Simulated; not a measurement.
Au2Ir:
```
CELL_PARAMETERS angstrom
      4.62070     0.00000     0.00000
     -2.31035     4.00165     0.00000
      0.00000     0.00000    26.00000
ATOMIC_POSITIONS crystal
  Au 0.33333 0.66667 0.50000
  Au 0.66667 0.33333 0.50000
  Ir 0.00000 0.00000 0.50000
```
Free-standing layer in the xy plane with vacuum along z and no interaction between images.

Relaxed with PBE. Special points in fractions of this cell's reciprocal vectors: Γ (0.000, 0.000, 0.000); M (0.500, 0.000, 0.000); K (0.333, 0.333, 0.000).

**Question.** List the band energies nearest the Fermi level at these points for DFT-PBE with spin–orbit coupling with PAW potentials.

**Answer.** In eV from the Fermi level; about four levels below and three above (degenerate sets whole), none deeper than 8.9 eV; points with the same levels are listed once.

```
k                    below                above
-  -----------------------  -------------------
Γ  -0.74 -0.74 -0.01 -0.01  0.12 0.12 1.11 1.11
M  -0.52 -0.52 -0.07 -0.07  0.19 0.19 0.64 0.64
K  -0.68 -0.68 -0.07 -0.07  0.00 0.00 0.19 0.19
```

Space group P6/mmm. The layer was typed in or built on a layer type; whether it exists free-standing was not checked. It is flat by the symmetry kept. The PBE relaxation kept the symmetry of its start; whether a distortion lowers the energy is not shown. No spin polarisation was allowed.

Potentials: the later of the program's two PAW sets.
